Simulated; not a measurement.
An input:

Input:
```yaml
crystal:
  lattice:
    - [1.9888770082, -5.5494770867, 0.0]
    - [1.9888770082, 5.5494770867, 0.0]
    - [0.0, 0.0, 4.6451614494]
  atoms:
    - { symbol: La, position: [0.8655869151, 0.1344130849, 0.75] }
    - { symbol: La, position: [0.1344130849, 0.8655869151, 0.25] }
    - { symbol: Pd, position: [0.5880487246, 0.4119512754, 0.75] }
    - { symbol: Pd, position: [0.4119512754, 0.5880487246, 0.25] }
kpoints:
  mp_grid: { grid: [11, 11, 9] }
  band_path:
    path:
      - [[0.0, 0.0, 0.0], [-0.5, 0.5, 0.0], [-0.2821108453, 0.7178891547, 0.0]]  # Γ-Y-C_0
      - [[0.2821108453, 0.2821108453, 0.0], [0.0, 0.0, 0.0], [0.0, 0.0, 0.5], [0.2821108453, 0.2821108453, 0.5]]  # Σ_0-Γ-Z-A_0
      - [[-0.2821108453, 0.7178891547, 0.5], [-0.5, 0.5, 0.5], [-0.5, 0.5, 0.0]]  # E_0-T-Y
      - [[0.0, 0.0, 0.0], [0.0, 0.5, 0.0], [0.0, 0.5, 0.5], [0.0, 0.0, 0.5], [-0.5, 0.5, 0.5]]  # Γ-S-R-Z-T
    npoints: 10
hamiltonian:
  xc: r2scan
  pseudopotentials: { kind: paw }
scf:
  n_extra_bands: 8
  convergence: { dr2_threshold: 0.0000000001 }
  occupations: { method: gaussian, width: 0.1 }
checkpoint: { write: metal.run }
output:
  forces: true
  stress: true
  eigenvalues: true
  cutoff_correction: 700 eV
  dos:
    e_range: [-15.0, 12.0]
    de: 0.05
    nscf_kmesh: { grid: [17, 17, 14] }
    projected: { site_lists: { cell: [La, Pd] } }
```

Task: How many symmetry operations and irreducible k-points will the run report?

Result: 8 operations, 180 of 1089 k-points.

Task: With a cutoff of 500 eV, how many plane waves at Γ?

Result: 2615.

It took very roughly 6 core-minutes on shared server cores.

Space group Cmcm. The workflow started from a Materials Project entry (that database holds measured and hypothetical structures alike); the Crystallography Open Database copy checked does not list it. Its standing as an ambient phase is unchecked. The cell was relaxed with r²SCAN under the symmetry of its start; its stability against distortions is not shown here. The run is not spin-polarised. Spin–orbit coupling is left out wherever it is not named.

Potentials: the later of the program's two PAW sets.

The program is a plane-wave DFT code.
